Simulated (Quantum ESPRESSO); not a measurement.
**Electric field gradients in CaHBr (changed cell)**

```yaml
crystal:
  lattice:
    - [3.83729, 0.00000, 0.00000]
    - [0.00000, 3.83729, 0.00000]
    - [0.00000, 0.00000, 8.27881]
  atoms:
    - { symbol: Ca, position: [0.00000, 0.50000, 0.15195] }
    - { symbol: Ca, position: [0.50000, 0.00000, 0.84805] }
    - { symbol: H, position: [0.50000, 0.50000, 0.00000] }
    - { symbol: H, position: [0.00000, 0.00000, 0.00000] }
    - { symbol: Br, position: [0.00000, 0.50000, 0.68084] }
    - { symbol: Br, position: [0.50000, 0.00000, 0.31916] }
```
The cell was made here from a computed Materials Project entry: Ca1 and its equivalents moved by 0.04 Å along (0.00, 0.00, -1.00), space group kept. The parent is CaHBr in P4/nmm; whether this form has been observed was not checked. Stability against distortions was not tested. The layers lie 3.0 Å apart; this gap hangs on dispersion, and neither it nor the stacking was checked against the measured crystal.

Convention: |Vzz| is the largest principal value, η_Q = (Vxx − Vyy)/Vzz, |C_Q| = |eQVzz/h|. Cores are frozen. Against all-electron runs on small test molecules, this scheme's |Vzz| missed by −5 % on Br. Ca had no test against all-electron runs. The structure is static (0 K, no zero-point motion).

Quadrupole moments taken as inputs (sizes, barn, from the tables of PySCF and pymatgen): ⁴³Ca 0.0408, ²H 0.00286, ⁷⁹Br 0.313.

Task: What do the calculations give at each independent site (field gradients by the PAW reconstruction of the field gradient on a scalar-relativistic PBE ground state (a modified build of Quantum ESPRESSO, JTH datasets), 30 Ha, k-mesh 6×6×3 through Γ)?

Result: 
```csv
site,site symmetry,Vzz (a.u.),η_Q,∣C_Q∣ (MHz)
"Ca (atoms 1, 2)",4mm,0.149,0.00,1.43 (⁴³Ca)
"H (atoms 3, 4)",-4m2,under 0.02,–,under 0.013 (²H)
"Br (atoms 5, 6)",4mm,-0.309,0.00,22.7 (⁷⁹Br)
```
